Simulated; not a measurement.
Input and command of a calculation (plane waves; scalar-relativistic PAW potentials unless the input names others):

```yaml
crystal:
  lattice:
    - [-1.5607097524, -2.703228587, 0.0]
    - [0.0, 0.0, -5.2466691407]
    - [4.6250874127, -2.6702954627, 0.0]
  atoms:
    - { symbol: In, position: [0.0, 0.75, 0.3105571381] }
    - { symbol: Ga, position: [0.5, 0.75, 0.8192360481] }
    - { symbol: In, position: [0.0, 0.25, 0.6894428619] }
    - { symbol: Ga, position: [0.5, 0.25, 0.1807639519] }
basis:
  ecutwfc: "20 eV"
kpoints:
  mp_grid: { grid: [14, 8, 8] }
hamiltonian:
  xc: pbesol
scf:
  occupations: { method: gaussian, width: 0.1 }
  max_iter: 60
output:
  forces: true
  eigenvalues: true
  stress: true
```

```bash
dft run input.yaml --threads 1 --pin off --max-ram 2560MiB --backend cpu --events-out ev --progress --plain --runs-dir out
```

**Question.** What is wrong with this input?

**Answer.** The program refuses it, because of a cutoff far too low (basis.ecutwfc: 420 → "20 eV"). With the sound run's settings it is accepted.

Abridged log:
```
Error: inconsistent input (basis.ecutwfc, kpoints): the smallest per-k basis holds n_pw = 11 plane waves (k-point 0, counted from 0 among those solved) but the deck needs at least 27 band(s) per channel, and no run solves more bands than the smallest per-k basis has plane waves; raise basis.ecutwfc until the smallest per-k basis, which caps the automatic band count, holds at least 27 plane waves
```